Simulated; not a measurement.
Al started on an In site next to In started in the widest void in zincblende InP, 65 atoms, charge 0

The calculation used DFT, r2SCAN, PAW, plane waves.

The input as it was run:

```yaml
crystal:
  lattice:
    - [11.756020, 0.000000, 0.000000]
    - [0.000000, 11.756020, 0.000000]
    - [0.000000, 0.000000, 11.756020]
  atoms:
    - { symbol: In, position: [0.001465, 0.001130, 0.001506] }
    - { symbol: In, position: [0.994820, 0.994590, 0.498319] }
    - { symbol: In, position: [0.994932, 0.497918, 0.994974] }
    - { symbol: In, position: [0.998074, 0.500800, 0.501206] }
    - { symbol: In, position: [0.498160, 0.994601, 0.994977] }
    - { symbol: In, position: [0.501151, 0.997676, 0.501227] }
    - { symbol: In, position: [0.501123, 0.500794, 0.998152] }
    - { symbol: In, position: [0.251895, 0.251592, 0.002423] }
    - { symbol: In, position: [0.236999, 0.236638, 0.520889], spin: 0.083 }
    - { symbol: In, position: [0.251882, 0.754569, 0.997081] }
    - { symbol: In, position: [0.251483, 0.750094, 0.501327] }
    - { symbol: In, position: [0.754881, 0.251590, 0.997126] }
    - { symbol: In, position: [0.750426, 0.251111, 0.501366] }
    - { symbol: In, position: [0.749192, 0.748837, 0.999819] }
    - { symbol: In, position: [0.747017, 0.746737, 0.499264] }
    - { symbol: In, position: [0.251913, 0.001967, 0.251992] }
    - { symbol: In, position: [0.251861, 0.996762, 0.754988] }
    - { symbol: In, position: [0.236980, 0.520525, 0.237054], spin: 0.083 }
    - { symbol: In, position: [0.251497, 0.500942, 0.750407] }
    - { symbol: In, position: [0.754913, 0.996698, 0.251845] }
    - { symbol: In, position: [0.749190, 0.999507, 0.749308] }
    - { symbol: In, position: [0.750433, 0.501000, 0.251519] }
    - { symbol: In, position: [0.747006, 0.498853, 0.747084] }
    - { symbol: In, position: [0.002319, 0.251597, 0.251978] }
    - { symbol: In, position: [0.997077, 0.251584, 0.755023] }
    - { symbol: In, position: [0.997038, 0.754607, 0.252000] }
    - { symbol: In, position: [0.999867, 0.748858, 0.749245] }
    - { symbol: In, position: [0.520851, 0.236620, 0.237205], spin: 0.083 }
    - { symbol: In, position: [0.501290, 0.251145, 0.750417] }
    - { symbol: In, position: [0.501296, 0.750077, 0.251530] }
    - { symbol: In, position: [0.499196, 0.746685, 0.747107] }
    - { symbol: In, position: [0.368892, 0.368627, 0.368984], spin: 0.083 }
    - { symbol: Al, position: [0.502475, 0.502023, 0.502415], spin: 0.083 }
    - { symbol: P, position: [0.126401, 0.126062, 0.126493] }
    - { symbol: P, position: [0.113263, 0.112996, 0.636847] }
    - { symbol: P, position: [0.113296, 0.636499, 0.113414] }
    - { symbol: P, position: [0.125615, 0.624819, 0.625188] }
    - { symbol: P, position: [0.636733, 0.113011, 0.113362] }
    - { symbol: P, position: [0.625155, 0.125232, 0.625216] }
    - { symbol: P, position: [0.625157, 0.624826, 0.125620] }
    - { symbol: P, position: [0.618571, 0.618270, 0.618657], spin: 0.083 }
    - { symbol: P, position: [0.378161, 0.377831, 0.126246], spin: 0.083 }
    - { symbol: P, position: [0.380459, 0.380127, 0.623356], spin: 0.083 }
    - { symbol: P, position: [0.375668, 0.875293, 0.126906] }
    - { symbol: P, position: [0.375419, 0.875112, 0.626421] }
    - { symbol: P, position: [0.875666, 0.375387, 0.126891] }
    - { symbol: P, position: [0.875451, 0.375098, 0.626395] }
    - { symbol: P, position: [0.875096, 0.874701, 0.122855] }
    - { symbol: P, position: [0.871496, 0.871181, 0.625231] }
    - { symbol: P, position: [0.378163, 0.125717, 0.378256], spin: 0.083 }
    - { symbol: P, position: [0.375665, 0.126581, 0.875718] }
    - { symbol: P, position: [0.380442, 0.623038, 0.380520], spin: 0.083 }
    - { symbol: P, position: [0.375434, 0.625946, 0.875503] }
    - { symbol: P, position: [0.875624, 0.126490, 0.375712] }
    - { symbol: P, position: [0.875078, 0.122575, 0.875171] }
    - { symbol: P, position: [0.875443, 0.626002, 0.375539] }
    - { symbol: P, position: [0.871544, 0.624746, 0.871537] }
    - { symbol: P, position: [0.126128, 0.377838, 0.378209], spin: 0.083 }
    - { symbol: P, position: [0.126899, 0.375386, 0.875741] }
    - { symbol: P, position: [0.126799, 0.875364, 0.375797] }
    - { symbol: P, position: [0.122879, 0.874758, 0.875138] }
    - { symbol: P, position: [0.623467, 0.380077, 0.380485], spin: 0.083 }
    - { symbol: P, position: [0.626271, 0.375111, 0.875492] }
    - { symbol: P, position: [0.626335, 0.875135, 0.375474] }
    - { symbol: P, position: [0.625053, 0.871215, 0.871600] }
  symmetry: { detect: false }
kpoints:
  mp_grid: { grid: [1, 1, 1], shift: [0.25, 0.25, 0.25] }
hamiltonian:
  xc: r2scan
magnetization:
  spin_polarized: true
scf:
  occupations: { method: fermi_dirac, width: 0.01 }
output:
  forces: true
  eigenvalues: true
  populations: true
  eigenstates: { kpoints: [[0.25, 0.25, 0.25]], e_range: [-6.0, 6.0], localisation: true }
```

Command:

```sh
dft run in.yaml --threads 4 --pin off --max-ram 42750MiB --runs-dir r --events-out ev --progress --plain --backend cuda --devices 0, --max-vram 37GiB
```

The program printed, less machine lines and repeats, with […] for rows cut from tables:

```
Pseudopotentials: kind: paw
Functional definition: r2SCAN
  parameter k0 = 0.174
  parameter k1 = 0.065
  parameter a1 = 4.9479
  exchange = r2scan_x(k0 = k0, k1 = k1, a1 = a1)
  correlation = r2scan_c
Crystal: 65 atoms, lattice volume = 1624.729 Å³
Basis set: ecut = 500 eV, 41347 PW (Γ), exchange–correlation on 360×360×360 points (64 copies of the dense FFT grid, shifted against one another)
Bands: 355, of which v1, the nominal top of the filled ones, is band 290 counted from 1 (289 counted from 0)
Symmetry: 1 space group operations
k-points: 1
Non-local potential: In, projectors of the file, l = 0: 2, l = 1: 2, l = 2: 2, l = 3: 2
Non-local potential: Al, projectors of the file, l = 0: 2, l = 1: 2, l = 2: 1
Non-local potential: P, projectors of the file, l = 0: 2, l = 1: 2, l = 2: 2
PAW form: soft (Blöchl's): semilocal exchange-correlation on the pseudo side does not see the compensation charge
PAW frozen core: In, regenerated for the run's functional (the file was generated under x = pbe(κ = 0.804, μ = 0.2195149727645171), c = pbe(β = 0.06672455060314922))
PAW frozen core: Al, regenerated for the run's functional (the file was generated under x = pbe(κ = 0.804, μ = 0.2195149727645171), c = pbe(β = 0.06672455060314922))
PAW frozen core: P, regenerated for the run's functional (the file was generated under x = pbe(κ = 0.804, μ = 0.2195149727645171), c = pbe(β = 0.06672455060314922))
PAW one-centre angular grid: In, 590 points (default); XC on 289 of its mesh's 2783 points in the sphere
PAW one-centre angular grid: Al, 302 points (default); XC on 160 Gauss nodes
PAW one-centre angular grid: P, 302 points (default); XC on 160 Gauss nodes
Initial density: superposition of atomic densities (chi_scale 0.1, normalization cell)
Starting moments: Σ|m| = 0.996 μB on 12 of 65 sites
Initial wavefunctions: pseudopotential atomic-orbital guess
Functional: x = r2scan, c = r2scan; τ floored in thin density (d = 2e-4 eV/Å³)
SCF iter   1: F=—  HF=-204439.572904 eV  |F-HF|=—  |Δ(HF+E_count)|=         —  Δρ=1.98e-2 (↑1.96e-2 ↓1.98e-2)  dr2=4.02e1  dr2_τ=1.65e-1  dr2_m=1.99e-2  M=0.573 μB ∫|m|=0.618 μB  β_m=0.30  ethr=3.10e-3  ⟨swp⟩=7.5  Hψ=2814  notcnv=0  defer=34
preconditioner: auto → Resta (q_TF=auto, 2.297 Å⁻¹)  ε∞=3.7  [insulator: Δε(μ)=0.026 eV  Ē_g=13.497 eV  σ=0.010 eV  W_gap=0.57  n_scr=340 (ndim 8)  ℏωp=22.2 eV  f_vac=0.000  D(μ)=33.56/eV (n_scr^D=202)  ε∞_Penn≈3.7]
spin=Collinear: Resta preconditioning applied to the charge; magnetization (m = ρ↑ − ρ↓) channel mixes plain (no charge-response kernel on spin).
SCF iter   2: F=—  HF=-204434.101149 eV  |F-HF|=—  |Δ(HF+E_count)|=    5.47e0  Δρ=1.42e-2 (↑1.40e-2 ↓1.42e-2)  dr2=1.73e1  dr2_τ=1.48e-2  dr2_m=1.09e-2  M=0.738 μB ∫|m|=0.784 μB  β_m=0.30  ethr=3.10e-3  ⟨swp⟩=2.0  Hψ=966  notcnv=0  defer=110  κ⁻¹=1.0e0(r=1)
SCF iter   3: F=—  HF=-204432.091992 eV  |F-HF|=—  |Δ(HF+E_count)|=    2.01e0  Δρ=5.53e-3 (↑5.29e-3 ↓5.53e-3)  dr2=1.39e0  dr2_τ=1.72e-2  dr2_m=6.07e-3  M=0.811 μB ∫|m|=0.869 μB  β_m=0.30  ethr=2.99e-3  ⟨swp⟩=5.0  Hψ=906  notcnv=0  defer=110  κ⁻¹=4.6e-3(r=2)
SCF iter   4: F=—  HF=-204432.360382 eV  |F-HF|=—  |Δ(HF+E_count)|=   2.68e-1  Δρ=1.59e-3 (↑1.56e-3 ↓1.59e-3)  dr2=1.69e-1  dr2_τ=1.03e-3  dr2_m=3.52e-3  M=0.873 μB ∫|m|=0.944 μB  β_m=0.30  ethr=2.40e-4  ⟨swp⟩=4.0  Hψ=1436  notcnv=0  defer=110  κ⁻¹=1.0e-3(r=3)
SCF iter   5: F=—  HF=-204432.368499 eV  |F-HF|=—  |Δ(HF+E_count)|=   8.12e-3  Δρ=9.10e-4 (↑9.10e-4 ↓8.41e-4)  dr2=3.76e-2  dr2_τ=2.61e-4  dr2_m=2.14e-3  M=0.921 μB ∫|m|=1.008 μB  β_m=0.30  ethr=2.92e-5  ⟨swp⟩=3.0  Hψ=898  notcnv=0  defer=110  κ⁻¹=6.7e-4(r=4)
SCF iter   6: F=—  HF=-204432.380603 eV  |F-HF|=—  |Δ(HF+E_count)|=   1.21e-2  Δρ=4.77e-4 (↑4.77e-4 ↓3.85e-4)  dr2=5.06e-3  dr2_τ=6.33e-5  dr2_m=1.32e-3  M=0.948 μB ∫|m|=1.053 μB  β_m=0.30  ethr=6.49e-6  ⟨swp⟩=4.0  Hψ=1376  notcnv=0  defer=110  κ⁻¹=2.9e-5(r=5)
SCF iter   7: F=—  HF=-204432.386532 eV  |F-HF|=—  |Δ(HF+E_count)|=   5.93e-3  Δρ=2.94e-4 (↑2.84e-4 ↓2.94e-4)  dr2=3.36e-3  dr2_τ=2.67e-5  dr2_m=8.26e-4  M=0.964 μB ∫|m|=1.086 μB  β_m=0.30  ethr=8.73e-7  ⟨swp⟩=2.5  Hψ=881  notcnv=0  defer=110  κ⁻¹=2.9e-6(r=6)
SCF iter   8: F=—  HF=-204432.382071 eV  |F-HF|=—  |Δ(HF+E_count)|=   4.46e-3  Δρ=2.16e-4 (↑2.16e-4 ↓2.16e-4)  dr2=1.24e-3  dr2_τ=5.87e-6  dr2_m=5.21e-4  M=0.974 μB ∫|m|=1.112 μB  β_m=1.20  ethr=5.80e-7  ⟨swp⟩=2.0  Hψ=795  notcnv=0  defer=110
Mixer restart at iter 8: flushing history
spin-set hold released at iteration 8 (site moments contracting): the magnetisation degrees of freedom join the quasi-Newton model from the next iteration; the mixer history was flushed
SCF iter   9: F=—  HF=-204432.385838 eV  |F-HF|=—  |Δ(HF+E_count)|=   3.77e-3  Δρ=9.13e-5 (↑9.13e-5 ↓8.63e-5)  dr2=5.82e-4  dr2_τ=2.04e-6  dr2_m=3.74e-5  M=0.991 μB ∫|m|=1.193 μB  β_m=1.20  ethr=2.14e-7  ⟨swp⟩=3.0  Hψ=1414  notcnv=0  defer=110  κ⁻¹=1.0e0(r=1)
SCF iter  10: F=—  HF=-204432.384266 eV  |F-HF|=—  |Δ(HF+E_count)|=   1.57e-3  Δρ=4.36e-5 (↑4.25e-5 ↓4.36e-5)  dr2=1.68e-4  dr2_τ=2.87e-7  dr2_m=4.51e-6  M=0.994 μB ∫|m|=1.229 μB  β_m=1.20  ethr=1.01e-7  ⟨swp⟩=2.0  Hψ=1180  notcnv=0  defer=110  κ⁻¹=2.2e-1(r=2)
SCF iter  11: F=—  HF=-204432.384275 eV  |F-HF|=—  |Δ(HF+E_count)|=   9.03e-6  Δρ=2.38e-5 (↑2.14e-5 ↓2.38e-5)  dr2=3.40e-5  dr2_τ=1.42e-7  dr2_m=2.71e-6  M=0.995 μB ∫|m|=1.234 μB  β_m=1.20  ethr=2.91e-8  ⟨swp⟩=2.0  Hψ=870  notcnv=0  defer=110  κ⁻¹=3.6e-2(r=3)
SCF iter  12: F=—  HF=-204432.386039 eV  |F-HF|=—  |Δ(HF+E_count)|=   1.76e-3  Δρ=1.14e-5 (↑1.14e-5 ↓1.10e-5)  dr2=1.17e-5  dr2_τ=4.97e-8  dr2_m=7.91e-8  M=0.994 μB ∫|m|=1.225 μB  β_m=1.20  ethr=5.87e-9  ⟨swp⟩=3.0  Hψ=1287  notcnv=0  defer=110  κ⁻¹=4.3e-3(r=4)
SCF iter  13: F=—  HF=-204432.386044 eV  |F-HF|=—  |Δ(HF+E_count)|=   4.44e-6  Δρ=5.83e-6 (↑5.75e-6 ↓5.83e-6)  dr2=2.21e-6  dr2_τ=1.11e-8  dr2_m=8.80e-8  M=0.994 μB ∫|m|=1.224 μB  β_m=1.20  ethr=2.03e-9  ⟨swp⟩=2.0  Hψ=1032  notcnv=0  defer=110  κ⁻¹=1.1e-3(r=5)
SCF iter  14: F=—  HF=-204432.386045 eV  |F-HF|=—  |Δ(HF+E_count)|=   1.10e-6  Δρ=2.59e-6 (↑2.33e-6 ↓2.59e-6)  dr2=3.13e-7  dr2_τ=1.24e-9  dr2_m=2.59e-8  M=0.994 μB ∫|m|=1.225 μB  β_m=1.20  ethr=3.82e-10  ⟨swp⟩=2.5  Hψ=861  notcnv=0  defer=110  κ⁻¹=4.4e-4(r=6)
SCF iter  15: F=—  HF=-204432.386045 eV  |F-HF|=—  |Δ(HF+E_count)|=   2.25e-7  Δρ=8.56e-7 (↑8.38e-7 ↓8.56e-7)  dr2=3.77e-8  dr2_τ=7.07e-10  dr2_m=1.77e-9  M=0.994 μB ∫|m|=1.225 μB  β_m=1.20  ethr=1.73e-11  ⟨swp⟩=15.0  Hψ=4063  notcnv=0  κ⁻¹=4.3e-5(r=7)
SCF iter  16: F=-204432.386045 eV  HF=-204432.386045 eV  |F-HF|=3.06e-9  |Δ(HF+E_count)|=   3.03e-8  Δρ=4.25e-7 (↑4.25e-7 ↓4.07e-7)  dr2=9.63e-9  dr2_τ=3.15e-10  dr2_m=3.97e-10  M=0.994 μB ∫|m|=1.225 μB  ethr=6.51e-12  ⟨swp⟩=4.0  Hψ=1563  notcnv=0
SCF 1 converged in 16 iterations: F = -204432.386045 eV  dr2 = 9.63e-9
  greatest PAW one-centre occupation: 0.983 electrons in one spin orbital (limit 2), on the In atom at site 31 (counted from 0), in its partial waves of l = 2
this state was not tested for a lower state beside it, because the mixer in use, unlike msr1, does not test its closes by its own steps (another_mixer; see scf.mixing.algorithm and scf.lower_state_search)
NSCF: frozen V_eff on 1 k-points
SCF converged after 16 iterations
Magnetization: 0.9940 μB (289.9970 up, 289.0030 down)
Absolute magnetization: 1.2229 μB (∫|ρ↑−ρ↓|, with the PAW one-centre terms)
Spin contamination: 0.0021 ħ² per cell (⟨S²⟩ above its minimum at these occupations)
Per-site moments (μB) at R_I (Å): [(0.004783511533161006, 1.0477194887572936), (0.003446395745801499, 1.0462173890904007), (0.0034439630146703318, 1.0462329781490967), (0.01594069896896402, 1.0457773217217134), (0.0034509672905066327, 1.0462463460559774), (0.015922679582561678, 1.0457216617346197), (0.015924362566773254, 1.0457483938766252), (0.0011000807113119302, 1.0501955662356284), (0.01258420
Free energy (F): -204432.386045 eV
Harris-Foulkes:  -204432.386045 eV  (|F-HF|=3.06e-9)
Internal energy: -204432.385636 eV  (E = F + TS)
E sigma→0 (E₀):  -204432.385840 eV
Entropy (-TS):   -0.000410 eV (-0.006 meV/atom)
Fermi energy:    8.554858 eV
--- Per-component energies (eV) ---
  E_band       = -1945.602261
  E_kinetic    = 10048.462390
  E_local      = -45212.804867  (includes V_loc(G=0)·N_el)
  E_nonlocal   = 12857.922248
  E_hartree    = 17926.898528
  E_xc         = -8331.366714
  E_vxc        = -5519.850210  (∫ρ·V_xc dr)
  E_paw        = -152825.971201  (= ΣΔE_a)
  E_vpaw       = -10302.314106  (= ΣTr[D̂ρ^β])
  E_aug_tail   = 0.000263  (compensation charges beyond the density's cutoff)
  E_vtau       = 329.179660  (kinetic-family band-sum trace: ∫τ·v_τ [+ j·A + Jᵃ·Aᵃ] dr)
  E_ewald      = -38923.456693
  E_core_change = 27.930410  (= ΣΔE_core)
  E_smearing   = -0.000410  (= −TS)
  E_closure    = -0.000000  (closes the sum)
  Σ components = -204432.386045   (vs F -204432.386045, Δ=0.00e0)
--- Forces (eV/Å), atoms counted from 1 ---
  atom   1  In    -0.00657127    -0.00576810    -0.00581036
  atom   2  In     0.01398068     0.01242154     0.02454794
  atom   3  In     0.01330507     0.02512463     0.01261186
  atom   4  In    -0.01105911    -0.00140137    -0.00053508
  atom   5  In     0.02473879     0.01304359     0.01265776
  atom   6  In    -0.00173330    -0.00971885    -0.00062220
  atom   7  In    -0.00211542    -0.00203748    -0.01001272
  atom   8  In     0.01777447     0.01683766     0.00661695
  atom   9  In    -0.01445912    -0.01479376     0.00239742
  atom  10  In    -0.00267046    -0.00828525     0.00188067
  atom  11  In     0.02137163     0.00535595    -0.00543637
  atom  12  In    -0.00715324    -0.00267373     0.00009892
  atom  13  In     0.00617446     0.02112813    -0.00620840
  atom  14  In     0.01204970     0.01266861    -0.00033793
  atom  15  In    -0.00474091    -0.00621147     0.01257401
  atom  16  In     0.01471693     0.00396271     0.01516346
  atom  17  In    -0.00153558     0.00099565    -0.00800446
  atom  18  In    -0.01379262     0.00371685    -0.01540526
  atom  19  In     0.02233176    -0.00671664     0.00634196
  atom  20  In    -0.00646500     0.00086111    -0.00235789
  atom  21  In     0.01191899     0.00016083     0.01272326
  atom  22  In     0.00474471    -0.00740796     0.02139024
  atom  23  In    -0.00397805     0.01140647    -0.00502819
  atom  24  In     0.00359322     0.01491000     0.01562773
  atom  25  In    -0.00017455    -0.00184920    -0.00734452
  atom  26  In    -0.00042427    -0.00630043    -0.00437980
  atom  27  In    -0.00085636     0.01152032     0.01253862
  atom  28  In     0.00209681    -0.01414010    -0.01850632
  atom  29  In    -0.00873324     0.02242611     0.00515887
  atom  30  In    -0.00694207     0.00304779     0.02222754
  atom  31  In     0.00928521    -0.00398392    -0.00390992
  atom  32  In     0.01905740     0.01774334     0.01919716
  atom  33  Al    -0.02333457    -0.01933379    -0.02133672
  atom  34  P     -0.00051002    -0.00052356    -0.00130166
  atom  35  P      0.02458919     0.02293171    -0.02193104
  atom  36  P      0.02299179    -0.02269819     0.02005217
  atom  37  P     -0.01316460    -0.00169484    -0.00194655
  atom  38  P     -0.02163082     0.02241772     0.02345558
  atom  39  P     -0.00177503    -0.01203428    -0.00248028
  atom  40  P     -0.00219081    -0.00193824    -0.01048137
  atom  41  P     -0.04459277    -0.04743496    -0.04890780
  atom  42  P     -0.00608464    -0.00872993    -0.04117797
  atom  43  P      0.02956971     0.02606485     0.02734397
  atom  44  P     -0.01472201    -0.00855507    -0.01508135
  atom  45  P     -0.01193518     0.00751803     0.00977657
  atom  46  P     -0.01016601    -0.01569874    -0.01407792
  atom  47  P      0.00805586    -0.01220039     0.01024757
  atom  48  P      0.00560665     0.00740136     0.01377447
  atom  49  P     -0.00455396    -0.00419690    -0.02226375
  atom  50  P     -0.00695307    -0.03633942    -0.00606278
  atom  51  P     -0.01392550    -0.01784144    -0.01118831
  atom  52  P      0.03141548     0.02295197     0.02664817
  atom  53  P     -0.01236423     0.01226899     0.00764071
  atom  54  P     -0.00988321    -0.01423269    -0.01522347
  atom  55  P      0.00613395     0.00927989     0.00652140
  atom  56  P      0.00734087     0.01057002    -0.01268322
  atom  57  P     -0.00545364    -0.01912160    -0.00393682
  atom  58  P     -0.03938035    -0.00740319    -0.00576133
  atom  59  P     -0.01757396    -0.01391336    -0.01160820
  atom  60  P     -0.01335031    -0.01061551    -0.01491597
  atom  61  P      0.00935154     0.00629739     0.00603430
  atom  62  P      0.01986436     0.03201964     0.03026871
  atom  63  P      0.01276432    -0.01218853     0.00825985
  atom  64  P      0.01052509     0.00652651    -0.01272055
  atom  65  P     -0.01840999    -0.00562455    -0.00479884
  max |Σ_I F_I| component: 2.81e-5 eV/Å
--- Band table (eV) ---
  k-point 0 ↑: bands = ["-8.3154", "-8.3152", "-8.2654", "-8.1646", "-8.1645", "-8.0732", "-8.0484", "-8.0483", "-8.0300", "-8.0300", "-8.0199", "-8.0168", "-8.0042", "-8.0042", "-7.9988", "-7.9979", "-7.9978", "-7.9978", "-7.9906", "-7.9861", "-7.9861", "-7.9725", "-7.9725", "-7.9703", "-7.9680", "-7.9679", "-7.9676", "-7.9600", "-7.9497", "-7.9497", "-7.9492", "-7.9442", "-7.9441", "-7.9432", "- …
  k-point 0 ↓: bands = ["-8.3023", "-8.3021", "-8.2541", "-8.1549", "-8.1548", "-8.0637", "-8.0400", "-8.0399", "-8.0271", "-8.0270", "-8.0166", "-8.0141", "-8.0012", "-8.0012", "-7.9958", "-7.9946", "-7.9945", "-7.9900", "-7.9872", "-7.9828", "-7.9828", "-7.9679", "-7.9678", "-7.9650", "-7.9640", "-7.9633", "-7.9633", "-7.9552", "-7.9420", "-7.9419", "-7.9415", "-7.9361", "-7.9347", "-7.9346", "- …
--- Löwdin populations: 65 sites ---
  site symbol       q [e]    m [muB]
     0     In     12.6606     0.0146
     1     In     12.6571     0.0073
     2     In     12.6571     0.0073
     3     In     12.6913     0.0465
     4     In     12.6571     0.0073
     5     In     12.6913     0.0464
     6     In     12.6913     0.0464
     7     In     12.6622     0.0039
     8     In     12.6522     0.0305
     9     In     12.6653     0.0140
    10     In     12.6645     0.0061
    11     In     12.6653     0.0139
    12     In     12.6644     0.0061
    13     In     12.6553     0.0027
    14     In     12.6695     0.0268
    15     In     12.6621     0.0039
    16     In     12.6654     0.0139
    17     In     12.6522     0.0304
    18     In     12.6644     0.0061
    19     In     12.6654     0.0140
    20     In     12.6553     0.0027
    21     In     12.6644     0.0061
    22     In     12.6695     0.0268
    23     In     12.6621     0.0039
    24     In     12.6654     0.0139
    25     In     12.6653     0.0139
    26     In     12.6553     0.0027
    27     In     12.6522     0.0304
    28     In     12.6644     0.0061
    29     In     12.6644     0.0061
    30     In     12.6695     0.0268
    31     In     12.8564     0.0534
    32     Al      2.5957     0.0135
    33      P      5.2983     0.0046
    34      P      5.2877     0.0102
    35      P      5.2877     0.0103
    36      P      5.2980     0.0050
    37      P      5.2878     0.0102
    38      P      5.2980     0.0050
    39      P      5.2980     0.0050
    40      P      5.3197     0.0060
    41      P      5.2737     0.0478
    42      P      5.2784     0.0144
    43      P      5.2930     0.0075
    44      P      5.2911     0.0125
    45      P      5.2930     0.0075
    46      P      5.2911     0.0125
    47      P      5.2923     0.0071
    48      P      5.2932     0.0062
    49      P      5.2736     0.0480
    50      P      5.2930     0.0075
    51      P      5.2784     0.0144
    52      P      5.2911     0.0125
    53      P      5.2930     0.0075
    54      P      5.2923     0.0071
    55      P      5.2911     0.0125
    56      P      5.2932     0.0062
    57      P      5.2737     0.0479
    58      P      5.2930     0.0075
    59      P      5.2930     0.0075
    60      P      5.2922     0.0071
    61      P      5.2784     0.0144
    62      P      5.2911     0.0125
    63      P      5.2911     0.0125
    64      P      5.2932     0.0062
  spilling = 0.002856 (of n_electrons = 579.000000)
```

Total energies depend on the potentials used, so only differences within one code and one set of settings carry meaning.

The atoms are those of an earlier PBEsol relaxation. One k point and one spin start were run, so the state needn't be the lowest, and an added charge can sit in a band of the host. Here the gap at the Fermi level is small or a level is partly filled: electrons or holes probably sit in a band, so the moment and any printed charge correction needn't be those of a localised defect.

Time: 13 s of wall time on one NVIDIA H100 with 4 processor threads, on a host shared with other runs; peak host memory 4 GiB.
